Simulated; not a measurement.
rocksalt-structured PaB

Method: r²SCAN, scalar-relativistic; collinear spin; PAW, 500 eV, 12×12×12 k-mesh, Gaussian smearing of 0.05 eV. The datasets are the program's generated set soft_2.

```yaml
crystal:
  lattice:
    - [0.00000, 2.62460, 2.62460]
    - [2.62460, 0.00000, 2.62460]
    - [2.62460, 2.62460, 0.00000]
  atoms:
    - { symbol: Pa, position: [0.50000, 0.50000, 0.50000] }
    - { symbol: B, position: [0.00000, 0.00000, 0.00000] }
```

The start was a prototype's sites filled with these elements, not a measured cell.

Magnetic state: non-magnetic, site spin moments none.

The cell is relaxed to zero pressure at this level.

The cell has space group Fm-3m (read at 0.01 Å). In it the stress is -0.01, -0.01, -0.01, 0.00, 0.00, 0.00 GPa and the largest force component 0.000 eV/Å. Each change below starts from this cell, without further relaxation. Stress is in GPa, positive in compression, in the order xx, yy, zz, yz, xz, xy; energies are counted from the cell above and are free energies with the smearing's entropy, which match forces and stress in a metal.

What happens when atom 2 (B) is moved by 0.12 Å along x?

The energy changes by 24.6 meV per cell, and the force on it along the shift is -0.423 eV/Å (−F/u = 3.52 eV/Å²). Stress: 2.01, -0.22, -0.22, 0.00, 0.00, 0.00.
```
atom  Fx (eV/Å)     Fy     Fz
 Pa1      0.423  0.000  0.000
  B2     -0.423  0.000  0.000
```
In a harmonic crystal the energy would rise by −½F·u = ½ × 3.52 × 0.12² eV = 25.4 meV, close to the run's value; the rest is anharmonic or numerical.

What stress follows from an engineering strain of -2 % in yz, atoms carried along?

-0.02, -0.02, -0.02, 0.98, 0.00, 0.00 GPa; the energy changes by 2.2 meV per cell.
The change of the stress over the strain gives a clamped-atom stiffness of about 49 GPa for this component.
In a harmonic crystal the energy would rise by V(½Cε² − σ₀ε), with σ₀ the stress of the unstrained cell, = 2.2 meV, which matches.

All atoms and the cell are disturbed at random:
```
CELL_PARAMETERS angstrom
-0.01746 2.68641 2.62864
2.65517 -0.03032 2.64150
2.62124 2.66534 0.00361
ATOMIC_POSITIONS crystal
Pa 0.50738 0.50314 0.49340
B 0.99262 0.99686 0.00660
```
Give the energy change, the stress and the forces.

28.7 meV per cell; stress -4.05, -5.52, -3.26, 0.20, -0.28, 1.03 GPa.
```
atom  Fx (eV/Å)      Fy      Fz
 Pa1      0.048  -0.008  -0.181
  B2     -0.048   0.008   0.181
```

These numbers lack spin–orbit coupling. The run wasn't fully tested for a lower electronic state.

Run times: 4 timed runs behind this (r2SCAN single point; inputs of 2 atoms) needed 26 s to 4.7 min of wall time each, on 2 threads (processor not recorded). The program was a development build.
